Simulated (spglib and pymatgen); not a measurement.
```
CELL_PARAMETERS angstrom
     -2.76117     2.76117     3.92263
      2.76117    -2.76117     3.92263
      2.76117     2.76117    -3.92263
ATOMIC_POSITIONS crystal
  Sr 0.75000 0.25000 0.50000
  Sr 0.25000 0.75000 0.50000
  Ti 0.00000 0.00000 0.00000
  Ti 0.50000 0.50000 0.00000
  O  0.77096 0.27096 0.04192
  O  0.22904 0.72904 0.95808
  O  0.27096 0.22904 0.50000
  O  0.72904 0.77096 0.50000
  O  0.75000 0.75000 0.00000
  O  0.25000 0.25000 0.00000
```

Problem. Compute the reciprocal basis b1, b2, b3 (a_i·b_j = 2π δ_ij).

Solution. rows in 1/Å:
```
0.0000  1.1378  0.8009
1.1378  0.0000  0.8009
1.1378  1.1378  0.0000
```

Zone volume 2.074 Å⁻³.

Problem. How many irreducible k-points remain of a Γ-centred 12×12×12 mesh, with time reversal?

Solution. 163 of 1728.

Problem. Give a standard band path and its points in this reciprocal basis.

Solution. Several could match; the one computed here: the path of Hinuma et al. (seekpath, lattice type tI2): Γ–X, X–P, P–N, N–Γ, Γ–M, M–S, S_0–Γ, X–R, G–M.

| point | k1 | k2 | k3 |
|---|---|---|---|
| Γ | 0.0000 | 0.0000 | 0.0000 |
| X | 0.0000 | 0.0000 | 0.5000 |
| P | 0.2500 | 0.2500 | 0.2500 |
| N | 0.0000 | 0.5000 | 0.0000 |
| M | 0.5000 | 0.5000 | -0.5000 |
| S | 0.3739 | 0.6261 | -0.3739 |
| S_0 | -0.3739 | 0.3739 | 0.3739 |
| R | -0.2477 | 0.2477 | 0.5000 |
| G | 0.5000 | 0.5000 | -0.2477 |

The structure is the DFT-relaxed one (GGA, GGA+U or r2SCAN) of Materials Project entry mp-4651. Worked out with spglib and pymatgen to 0.01 Å.
